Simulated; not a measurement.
Relaxed Mg2Si (antifluorite type, space group Fm-3m):

```
CELL_PARAMETERS angstrom
      0.00000     3.16274     3.16274
      3.16274     0.00000     3.16274
      3.16274     3.16274     0.00000
ATOMIC_POSITIONS crystal
  Si 0.00000 0.00000 0.00000
  Mg 0.25000 0.25000 0.25000
  Mg 0.75000 0.75000 0.75000
```

Scan: atom 2 (Mg, nearest neighbour Si at 2.739 Å; its periodic images, 4.5 Å or more away, move with it) is displaced along Cartesian [110], direction (0.707, 0.707, 0.000) in Cartesian axes, by s. The other atoms stay.

Level of theory: PBEsol (plane waves to 420 eV, PAW, scalar-relativistic). k mesh 10×10×10 (Γ-centred), Fermi-Dirac smearing 0.05 eV. Energies are smeared free energies. As the smearing reaches across the gap at some points, energies and forces of such displacements shift with the k mesh and the smearing. Mg2Si was relaxed with its symmetry unable to fall. The PAW data are the program's earlier set. ΔE is measured from the undisplaced structure.

Q: Estimate the ΔE (meV/cell) for s (Å) = -0.550, -0.440, -0.330, 0.220, 0.330, 0.440.

A: 
```json
[
 {"s (Å)": "-0.550", "ΔE (meV/cell)": "705"},
 {"s (Å)": "-0.440", "ΔE (meV/cell)": "438"},
 {"s (Å)": "-0.330", "ΔE (meV/cell)": "241"},
 {"s (Å)": "0.220", "ΔE (meV/cell)": "105"},
 {"s (Å)": "0.330", "ΔE (meV/cell)": "241"},
 {"s (Å)": "0.440", "ΔE (meV/cell)": "438"}
]
```

(For displaced atoms, the force is minus the slope of the energy, and its curvature is a force constant, which sets phonon frequencies.)
